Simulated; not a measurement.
SnC:
```
SnC
1.0
    0.00000     2.51688     2.51688
    2.51688     0.00000     2.51688
    2.51688     2.51688     0.00000
Sn C
1 1
Cartesian
  0.00000   0.00000   0.00000
  1.25844   1.25844   1.25844
```

Tensor components refer to the Cartesian frame of this cell.

Give the high-frequency dielectric tensor and the Born effective charge tensors of the independent atoms from DFPT, DFT-PBEsol with PAW potentials.


ε∞:
```
10.3  0.00  0.00
0.00  10.3  0.00
0.00  0.00  10.3
```
Z* of atom 1 (Sn), rows: field, columns: displacement, in e:
```
2.91  0.00  0.00
0.00  2.91  0.00
0.00  0.00  2.91
```
Z* of atom 2 (C), rows: field, columns: displacement, in e:
```
-2.91   0.00   0.00
 0.00  -2.91   0.00
 0.00   0.00  -2.91
```

Space group F-43m (zinc blende). The start of the workflow was typed in or built on a structure type; neither database checked (COD, Materials Project) lists it. Whether it is the stable phase at ambient conditions was not checked. Symmetry was held in the PBEsol relaxation; its stability against distortions is not shown here. Its formation energy is positive at this level, so the cell may be metastable or incomplete. Spin–orbit coupling is left out wherever it is not named.

Potentials: the earlier of the program's two PAW sets. The files were generated under PBE; for other functionals the program regenerates the frozen cores, and for LDA and PBEsol the local potential too.
